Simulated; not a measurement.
Input file for the program:

Input:
```yaml
crystal:
  lattice:
    - [4.336997608, 0.0, 0.0]
    - [-2.168498804, 3.7559501047, 0.0]
    - [0.0, 0.0, 7.1321080227]
  atoms:
    - { symbol: Zn, position: [0.6666666667, 0.3333333333, 0.999506452] }
    - { symbol: Zn, position: [0.3333333333, 0.6666666667, 0.499506452] }
    - { symbol: Te, position: [0.6666666667, 0.3333333333, 0.625693548] }
    - { symbol: Te, position: [0.3333333333, 0.6666666667, 0.125693548] }
kpoints:
  mp_grid: { grid: [6, 6, 3] }
hamiltonian:
  xc: hse06
  pseudopotentials: { kind: paw }
scf:
  occupations: { method: fixed }
checkpoint: { read: static.run }
output: { bader: true, populations: true }
```

Output (shortened):

```
WARN checkpoint.read: basis.xc_grid differs: saved 2, current 1 (points along each axis for each point of the dense box …
WARN checkpoint.read: where the exact-exchange loop starts from the saved orbitals it accepts no state on its first cycle, because this run solves another …
Pseudopotential: Zn, paw, valence charge 12
Pseudopotential: Te, paw, valence charge 16
Functional definition: HSE06
davidson cushion auto → on  (no smearing: the cushion is to keep the highest requested band from converging to the state above it …
Crystal: 4 atoms, lattice volume = 116.179 Å³
Basis set: ecut = 420 eV, 2273 PW (Γ)
Bands: 34, of which v1, the nominal top of the filled ones, is band 28 counted from 1 (27 counted from 0)
Symmetry: 12 space group operations
Space group: P63mc (ITA 186), of the structure as read, at distance tolerance 4.9e-5 Å
k-points: 14 of 108 (time reversal used)
Exchange kernel: α = 0.2500, screened, ω = 0.2079 Å⁻¹, Wigner–Seitz truncation, v(0) = 1046.6450 eV·Å³, q-mesh 6×6×3, nearest image of the exchange supercell L …
Frozen-core exchange: fock
iter 1 solved again at ethr=4.30e-10 eV; its pass at ethr=1.00e-1 eV (dr2=2.41e-7 eV) is discarded
SCF iter   1: F=—  HF=-20608.987567 eV  |F-HF|=—  |Δ(HF+E_count)|=         —  Δρ=1.64e-5  dr2=5.66e-7  ethr=4.30e-10  ⟨swp⟩=4.9  Hψ=2459  notcnv=0
preconditioner: auto → none
SCF iter   2: F=—  HF=-20608.987567 eV  |F-HF|=—  |Δ(HF+E_count)|=   1.96e-7  Δρ=7.01e-6  dr2=1.26e-6  ethr=4.30e-10  ⟨swp⟩=3.6  Hψ=1273  notcnv=0
SCF iter   3: F=—  HF=-20608.987591 eV  |F-HF|=—  |Δ(HF+E_count)|=   2.38e-5  Δρ=1.18e-5  dr2=3.12e-7  ethr=5.37e-11  ⟨swp⟩=4.3  Hψ=1981  notcnv=0
iter 4 solved again at ethr=1.33e-12 eV; its pass at ethr=5.37e-11 eV (dr2=7.46e-10 eV) is discarded
SCF iter   4: F=-20608.987591 eV  HF=-20608.987591 eV  |F-HF|=6.69e-10  |Δ(HF+E_count)|=   1.27e-7  Δρ=8.72e-7  dr2=4.47e-9  ethr=1.33e-12  ⟨swp⟩=3.0  Hψ=2674  notcnv=0
SCF 1 converged in 4 iterations: F = -20608.987591 eV  dr2 = 4.47e-9
hybrid outer 1: dexx = +6.585e-9 eV, tail = 4.65e-8 eV
Crystal: 4 atoms, lattice volume = 116.179 Å³
Exchange kernel: α = 0.2500, screened, ω = 0.2079 Å⁻¹, Wigner–Seitz truncation, v(0) = 1046.6450 eV·Å³, q-mesh 6×6×3, nearest image of the exchange supercell L …
Frozen-core exchange: fock
SCF iter   1: F=—  HF=-20608.987591 eV  |F-HF|=—  |Δ(HF+E_count)|=         —  Δρ=2.86e-6  dr2=1.37e-8  ethr=1.79e-9  ⟨swp⟩=2.0  Hψ=1050  notcnv=0
preconditioner: auto → none
iter 2 solved again at ethr=1.00e-12 eV; its pass at ethr=2.26e-11 eV (dr2=3.33e-10 eV) is discarded
SCF iter   2: F=-20608.987591 eV  HF=-20608.987591 eV  |F-HF|=2.33e-10  |Δ(HF+E_count)|=   4.09e-9  Δρ=6.44e-7  dr2=9.89e-10  ethr=1.00e-12  ⟨swp⟩=3.3  Hψ=2414  notcnv=0
SCF 2 converged in 2 iterations: F = -20608.987591 eV  dr2 = 9.89e-10
hybrid outer 2: dexx = +2.890e-9 eV, tail = 2.72e-9 eV, Δε = 8.19e-5 eV (about 2.18e-5 eV left of the loop's levels)
hybrid SCF converged: 2 outer / 6 inner (+0 warm-up), last move |dexx| = 2.89e-9 eV, tail = 2.72e-9 eV
Stability not checked (fock_operator)
Free energy (F): -20608.987591 eV
Frozen-core exchange: fock
Harris-Foulkes:  -20608.987591 eV  (|F-HF|=2.33e-10)
Internal energy: -20608.987591 eV  (E = F + TS)
E sigma→0 (E₀):  -20608.987591 eV
Fermi energy:    6.228553 eV
--- Per-component energies (eV) ---
  E_band       = -670.967992
  E_kinetic    = 621.035922
  E_local      = -6732.047728  (includes V_loc(G=0)·N_el)
  E_nonlocal   = 614.213466
  E_hartree    = 3417.465248
  E_xc         = -416.790874
  E_vxc        = -249.384245  (∫ρ·V_xc dr)
  E_exx        = -173.918763  (= α·E_x^exact, valence–valence)
  E_paw        = -12929.680622  (= ΣΔE_a)
  E_vpaw       = -1411.876855  (= ΣTr[D̂ρ^β])
  E_aug_tail   = -0.001114  (compensation charges beyond the density's cutoff)
  E_ewald      = -5010.183041
  E_core_change = 0.919915  (= ΣΔE_core)
  E_smearing   =  0.000000  (= −TS)
  E_closure    =  0.000000  (closes the sum)
  Σ components = -20608.987591   (vs F -20608.987591, Δ=-3.64e-12)
  [band-id]    e_kinetic+e_local+e_nonlocal+2·e_hartree+e_vxc+2·e_exx+e_vpaw+e_augmentation_tail = -670.967583   (vs E_band -670.967992, Δ=4.09e-4)
--- Band table (eV; the first three rows and the last of 14) ---
  k-point 0: bands = ["-32.2111", "-32.2106", "-32.2083", "-32.2083", "-32.2079", "-32.2079", "-32.1978", "-32.1978", "-32.1972", "-32.1972", "-6.4851", "-5.5995", "-2.5143", "-2.5095", "-2.5095", "-2.4738", "-2.4738", "-2.3330", "-2.3330", "-2.3134", …
  k-point 1: bands = ["-32.2110", "-32.2107", "-32.2082", "-32.2082", "-32.2080", "-32.2080", "-32.1976", "-32.1976", "-32.1973", "-32.1973", "-6.2901", "-5.8502", "-2.5021", "-2.5021", "-2.4844", "-2.4844", "-2.4814", "-2.3269", "-2.3269", "-2.3218", …
  k-point 2: bands = ["-32.2109", "-32.2105", "-32.2083", "-32.2081", "-32.2079", "-32.2077", "-32.1978", "-32.1976", "-32.1972", "-32.1970", "-6.3101", "-5.5029", "-2.5014", "-2.4964", "-2.4830", "-2.4563", "-2.4561", "-2.3404", "-2.3335", "-2.3234", …
  k-point 13: bands = ["-32.2102", "-32.2102", "-32.2078", "-32.2078", "-32.2078", "-32.2074", "-32.1973", "-32.1971", "-32.1971", "-32.1970", "-5.3584", "-5.3584", "-2.4587", "-2.4367", "-2.4367", "-2.4164", "-2.3409", "-2.3409", "-2.3380", "-2.3299", …
  guard bands above this table: 4 of the run's 34 bands. The solve was not asked for them (output.publish_guard_bands: true or output.eigenvalues …
--- Löwdin populations: 4 sites ---
  site symbol       q [e]
     0     Zn     10.8157
     1     Zn     10.8157
     2     Te     16.9705
     3     Te     16.9705
  spilling = 0.007637 (of n_electrons = 56.000000)
--- Bader charges: 4 sites ---
  site symbol  charge [e]  shift [e]
     0     Zn      0.6512     0.0024
     1     Zn      0.6512     0.0024
     2     Te     -0.6512     0.0024
     3     Te     -0.6512     0.0024
  shift: an alarm, by how much a part of what the PAW files miss would move the charge. Where it is large, compare
  with a run on PAW files of another source; a small one proves nothing
  estimated error of the sums over rays = 3.3e-4 e
```

Cost: about 80 core-seconds (a rough figure) on shared cores.

Space group P6_3mc (wurtzite). A made-up cell: these elements were put on the sites of a structure type; the Crystallography Open Database files this formula in space group No. 186, but the cells were not matched. It is not the phase usual at ambient conditions (space group No. 216). Symmetry was held in the HSE06 relaxation; whether a distortion lowers the energy is not shown. Scalar-relativistic: spin–orbit coupling is off unless named, which matters more the heavier the elements.

Potentials: the later of the program's two PAW sets.

The program is a plane-wave DFT code.
